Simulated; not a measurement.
**Li₂CuAsO₄: 63Cu NMR of the central transition**

Cell: a computed structure from the Materials Project (it need not be an observed phase).

Space group P2_1 (No. 4); a = 5.5783, b = 5.0989, c = 6.8786 Å, β = 91.65°.

```
site  Wyckoff  site symmetry       x       y       z
 Li1       2a              1  0.0882  0.9671  0.8174
 Li2       2a              1  0.1934  0.4858  0.5139
  Cu       2a              1  0.3340  0.5494  0.0006
  As       2a              1  0.2769  0.9932  0.2667
  O9       2a              1  0.1302  0.1483  0.0746
 O10       2a              1  0.1543  0.1005  0.4786
 O11       2a              1  0.2368  0.6530  0.2546
 O12       2a              1  0.5847  0.0567  0.2650
```

One atom of each set is listed.

All values are calculated (DFT, r2SCAN, plane waves and PAW, scalar-relativistic, 500 eV cutoff, Γ-centred 4×4×3 k-points, Fermi–Dirac smearing 0.02 eV), not measured.

63Cu has I = 3/2 and Q = -220.0 mb (Pyykkö 2018); at 16.4 T its Larmor frequency is ν₀ = 185.3 MHz. Only the quadrupole interaction is simulated: positions count from each site's isotropic chemical shift, and shift anisotropy, dipolar and J coupling are left out.

Simulated pattern of one Cu site (static powder, Gaussian broadening 80 kHz):

(offset (kHz), height): (-1297.8, 0), (-1233.1, 4), (-1168.5, 21), (-1103.9, 31), (-1039.3, 33), (-974.7, 34), (-910.1, 35), (-845.5, 37), (-780.9, 38), (-716.2, 40), (-651.6, 42), (-587.0, 44), (-522.4, 47), (-457.8, 50), (-393.2, 54), (-328.6, 59), (-263.9, 66), (-199.3, 78), (-134.7, 97), (-70.1, 96), (-5.5, 91), (59.1, 100), (123.7, 95), (188.4, 61), (253.0, 40), (317.6, 34), (382.2, 32), (446.8, 30), (511.4, 28), (576.0, 19), (640.7, 3), (705.3, 0)

(1) Which |C_Q| and η does the pattern imply?

Results:

(1) The pattern spans 1783 kHz before broadening and its centre of gravity is at -240 kHz, which fixes P_Q; the places of the horns and steps fix η. That gives P_Q = 42.1 MHz, |C_Q| = 38.1 MHz and η = 0.82. The sign of C_Q can't be read from the pattern.

At this cell the r2SCAN pressure is -6 GPa, so with r2SCAN the cell would shrink if it were relaxed. The entry's cell may itself be off. The largest force is 1.1 eV/Å, so the atoms aren't at the calculated equilibrium and relaxing them would move these values. Semilocal functionals underestimate gradients at Cu(I) with two or three neighbours, in Cu₂O by a fifth to nearly a half.

The run took 95 s of wall time (95 s of CPU time) and 1.1 GiB at its peak, on 1 thread of Intel Xeon Platinum 8259CL CPU @ 2.50GHz (Skylake/Cascade Lake) (x86_64; 44 cores open to the job, memory cap 2.5 GiB, no GPU), a shared host with a load of 0.6 a core.
